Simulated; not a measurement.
PbS (rock salt, Fm-3m) at seven volumes, PBE (plane waves, PAW), scaled uniformly. One row is withheld.

| V (Å³/atom) | P (GPa) | gap on the k-mesh (eV) |
|---|---|---|
| 24.677 | 6.11 | 0.13 |
| 25.490 | ? | ? |
| 26.304 | 1.72 | 0.39 |
| 27.118 | 0.00 | 0.49 |
| 27.931 | -1.46 | 0.58 |
| 28.745 | -2.71 | 0.67 |
| 29.558 | -3.77 | 0.74 |

Task: Fit the shown pressures and predict the withheld one.

Result: P = (3/2)B₀(x^(7/2) − x^(5/2))[1 + (3/4)(B′ − 4)(x − 1)] with x = (V₀/V)^(2/3). Least squares on the six rows gives V₀ = 27.119 Å³/atom, B₀ = 52.7 GPa, B′ = 4.34. At V = 25.490, x = 1.0422 and P = 3.74 GPa. The run itself gave 3.74 GPa.

Task: Do the same for the gap.

Result: A parabola in y = ln(V/V₀) gives E_g = 0.49 + (3.3)y + (-5)y² eV; at y = -0.0619 that is 0.27 eV. The run gave 0.27 eV.

The cell was relaxed with PBE under the symmetry of its start; of distortions, only those at the zone centre were tested. Scalar-relativistic: spin–orbit coupling is off unless named, which matters more the heavier the elements.

Potentials: the later of the program's two PAW sets.
